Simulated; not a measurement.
Li:
```cif
data_Li2
_chemical_formula_sum 'Li2'
_space_group_name_H-M_alt 'P 1'
_space_group_IT_number 1
_cell_length_a 3.05302
_cell_length_b 3.05302
_cell_length_c 5.00276
_cell_angle_alpha 90.000
_cell_angle_beta 90.000
_cell_angle_gamma 120.000
loop_
_space_group_symop_operation_xyz
  'x, y, z'
loop_
_atom_site_label
_atom_site_type_symbol
_atom_site_fract_x
_atom_site_fract_y
_atom_site_fract_z
_atom_site_occupancy
Li1 Li 0.33333 0.66667 0.25000 1
Li2 Li 0.66667 0.33333 0.75000 1
```

Relaxed with PBEsol in a plane-wave PAW code. Indices refer to the conventional cell of P6_3/mmc, a = b = 3.053 Å, c = 5.003 Å, α = β = 90.00°, γ = 120.00°.

Question: Simulate the powder diffraction pattern (Fe Kα, λ = 1.93735 Å; lines above 1 %) up to 2θ = 90°.

Answer: Simulated powder pattern, Fe Kα, λ = 1.93735 Å (kinematic, ideal powder, no thermal factors, no anomalous dispersion; the 30 strongest lines at most, above 1 %, up to 2θ = 90°):

```csv
2θ (°),d (Å),I/Imax (%),hkl
42.98,2.644,24,(1 0 -1 0)
45.57,2.501,27,(0002)
48.96,2.338,100,(1 0 -1 1)
64.43,1.817,15,(1 0 -1 2)
78.78,1.527,17,(1 1 -2 0)
86.75,1.410,21,(1 0 -1 3)
```

The first step of the workflow began from a Materials Project structure, measured or hypothetical; the Crystallography Open Database files this formula in space group No. 194, but the cells were not matched. It is not the phase usual at ambient conditions (space group No. 229). The PBEsol relaxation kept the symmetry of its start; its stability against distortions is not shown here. Axis ratios of metals converge slowly with the k-mesh, so a and c are less sure than the volume.

Potentials: the later of the program's two PAW sets.
